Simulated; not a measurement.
AlN:
```cif
data_Al4N4
_chemical_formula_sum 'Al4 N4'
_space_group_name_H-M_alt 'F-43m'
_space_group_IT_number 216
_space_group_name_Hall 'F -4 2 3'
_cell_length_a 4.34220
_cell_length_b 4.34220
_cell_length_c 4.34220
_cell_angle_alpha 90.000
_cell_angle_beta 90.000
_cell_angle_gamma 90.000
loop_
_atom_site_label
_atom_site_type_symbol
_atom_site_symmetry_multiplicity
_atom_site_Wyckoff_symbol
_atom_site_fract_x
_atom_site_fract_y
_atom_site_fract_z
_atom_site_occupancy
Al1 Al 4 a 0.00000 0.00000 0.00000 1
N1 N 4 d 0.75000 0.75000 0.75000 1
```
(The calculation used a cell of 2 atoms; values per cell refer to that cell.)

Relaxed with LDA.

Give the optical modes at the zone centre with their infrared and Raman activity from DFPT, DFT-LDA with PAW potentials.

Transverse frequencies, without the LO–TO term; a row sums one degenerate level.

| ω (cm⁻¹) | degeneracy | IR ((D/Å)²/amu) | Raman (Å⁴/amu) | activity | symmetry |
|---|---|---|---|---|---|
| 665 | 3 | 48.60 | 16 | IR+Raman | T2 |

How high does the top mode go among those that the LO–TO term moves?

902 cm⁻¹ for q along x.

The cell was relaxed with LDA under the symmetry of its start.

Potentials: the earlier of the program's two PAW sets. The files were generated under PBE; for other functionals the program regenerates the frozen cores, and for LDA and PBEsol the local potential too.
